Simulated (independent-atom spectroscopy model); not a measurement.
**X-ray reflectivity of LiF / CaF₂ / MgO**

Model calculation of the specular X-ray reflectivity by Parratt recursion with Névot-Croce roughness and Henke factors; no beam divergence or background; θ is the grazing angle of incidence, not 2θ. Photon energy 8047.8 eV; layers from the top.

```
layer  density (g/cm³)  thickness (nm)  roughness of its top (nm)
  LiF             2.37            15.5                       0.75
 CaF₂             2.71            7.77                       0.36
  MgO             3.58       substrate                       0.65
```

| θ (°) | log₁₀ R |
| --- | --- |
| 0.09 | 0.00 |
| 0.13 | 0.00 |
| 0.17 | -0.01 |
| 0.21 | -0.02 |
| 0.25 | -0.16 |
| 0.29 | -0.79 |
| 0.33 | -1.66 |
| 0.37 | -2.31 |
| 0.41 | -1.98 |
| 0.45 | -2.17 |
| 0.49 | -2.95 |
| 0.53 | -3.36 |
| 0.57 | -2.68 |
| 0.61 | -2.63 |
| 0.65 | -2.96 |
| 0.69 | -3.78 |
| 0.73 | -3.97 |
| 0.77 | -3.51 |
| 0.81 | -3.56 |
| 0.85 | -3.94 |
| 0.89 | -4.15 |
| 0.93 | -3.92 |
| 0.97 | -3.93 |
| 1.01 | -4.33 |
| 1.05 | -5.67 |
| 1.09 | -4.61 |
| 1.13 | -4.22 |
| 1.17 | -4.24 |
| 1.21 | -4.59 |
| 1.25 | -5.52 |
| 1.29 | -5.60 |
| 1.33 | -5.08 |
| 1.37 | -5.11 |
| 1.41 | -5.42 |
| 1.45 | -5.50 |
| 1.49 | -5.32 |
| 1.53 | -5.37 |
| 1.57 | -5.83 |
| 1.61 | -7.68 |
| 1.65 | -5.89 |

The reflectivity stays below one half from 0.29° on. Away from its ends the grid shows 8 minima deeper than 0.02 in log₁₀ R, and log₁₀ R is -5.9 at 1.65°.
